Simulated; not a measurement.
**Is this Sn2As stable against decomposition?**

Method: DFT PBE, scalar-relativistic, plane waves, PAW. All cells share a 420 eV cutoff and Γ-centred k meshes spaced at most about 0.3 Å⁻¹ (about 0.25 or finer for metals, 2π included). No spin polarisation.

Formation energies are uncorrected and refer to the elements' standard structures at the same level. The references include grey tin.

These are static total energies at zero pressure. In Sn2As p-3m1, Sn4As3 R-3m an odd number of electrons in the primitive cell allows no gap without spin; a larger cell or a magnetic state could open one. The reference form of As is held partly by dispersion forces, which this level lacks.

The competitors are the elements and 3 reference phases of this chemical system (from databases or known types: Sn3As4, Sn4As3, SnAs), relaxed at the same level; other known phases may be missing.

The candidate was reached from: CeO2 type. This is a two-dimensional sheet: the third axis spans vacuum and isn't periodic.

```
Sn As
1.0
     3.73146    0.00000    0.00000
    -1.86573    3.23154    0.00000
     0.00000    0.00000   31.28311
Sn As
2 1
Direct
  0.33333 0.66667 0.21182
  0.66667 0.33333 0.33161
  0.00000 0.00000 0.27171
```

Question: Is it stable, and against what?

Answer: Not stable. Its formation energy is 0.176 eV/atom. The lowest competing mixture at this composition is this:

```tsv
phase	space group	source	share of atoms	ΔE_f (eV/atom)
Sn	-	element	0.2222	0.000
Sn4As3	R-3m (No. 166)	Materials Project	0.7778	-0.074
```

The mixture lies at -0.058 eV/atom, and the candidate lies 0.23 eV/atom above it. The rivals are bulk phases, so the margin includes the cost of making a free sheet.
